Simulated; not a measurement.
# CmNi (CsCl-type structure)

Computed with an electronic-structure code (plane waves, PAW, 420 eV cutoff): PBE+U (U_eff = 4 eV on Cm 5f), scalar-relativistic, collinear spin, 3×3×3 k-mesh, Gaussian smearing of 0.05 eV; PAW files: the program's generated set soft_2.

```cif
data_structure
_symmetry_space_group_name_H-M 'P 1'
_symmetry_Int_Tables_number 1
_cell_length_a 6.9020
_cell_length_b 6.9020
_cell_length_c 6.9020
_cell_angle_alpha 90.000
_cell_angle_beta 90.000
_cell_angle_gamma 90.000
_cell_volume 328.79
loop_
_atom_site_label
_atom_site_type_symbol
_atom_site_fract_x
_atom_site_fract_y
_atom_site_fract_z
_atom_site_occupancy
Cm1 Cm 0.00000 0.00000 0.00000 1
Ni1 Ni 0.25000 0.25000 0.25000 1
Cm2 Cm 0.00000 0.00000 0.50000 1
Ni2 Ni 0.25000 0.25000 0.75000 1
Cm3 Cm 0.00000 0.50000 0.00000 1
Ni3 Ni 0.25000 0.75000 0.25000 1
Cm4 Cm 0.00000 0.50000 0.50000 1
Ni4 Ni 0.25000 0.75000 0.75000 1
Cm5 Cm 0.50000 0.00000 0.00000 1
Ni5 Ni 0.75000 0.25000 0.25000 1
Cm6 Cm 0.50000 0.00000 0.50000 1
Ni6 Ni 0.75000 0.25000 0.75000 1
Cm7 Cm 0.50000 0.50000 0.00000 1
Ni7 Ni 0.75000 0.75000 0.25000 1
Cm8 Cm 0.50000 0.50000 0.50000 1
Ni8 Ni 0.75000 0.75000 0.75000 1
```

The cell came from substitution into a structure type; no database entry of this phase was matched, which doesn't show that none exists.

Starting moments: Cm 7.6; Ni 0.1 μB on each such atom, all parallel.

The run ends ferromagnetic, with site spin moments Cm 6.90 μB.

The cell above (space group Pm-3m at a tolerance of 0.05 Å) comes from a relaxation within its symmetry on a finer mesh. All atoms were then moved at random (spread 0.10 Å) and the cell was relaxed without symmetry at fixed volume.

What does it relax into?

Nothing lower is found: the energy ends 0.2 meV/atom over the undisturbed cell, though at a tolerance of 0.05 Å the end reads as Pmma, so the landscape is flat or the relaxation stopped short. The test covers only distortions that fit this cell.

(step (a selection, trial steps included), E − E(end) (meV/atom)): (1, 45.6), (2, 12.4), (3, 0.0), (4, 0.0)

No spin–orbit coupling, a notable omission for heavy elements. The program warned that another magnetic order may lie lower. Site moments are of spin, integrated over atomic spheres. No antiparallel order was tried. The k-mesh is coarse, so small energy differences aren't converged.

Wall-clock times with 16 atoms in the input, where recorded: PBE+U single point, 3 min; PBE+U fixed-volume relaxation, 32 min. They ran on 2 threads (processor not recorded). This isn't a like-for-like benchmark. The program was a development build.
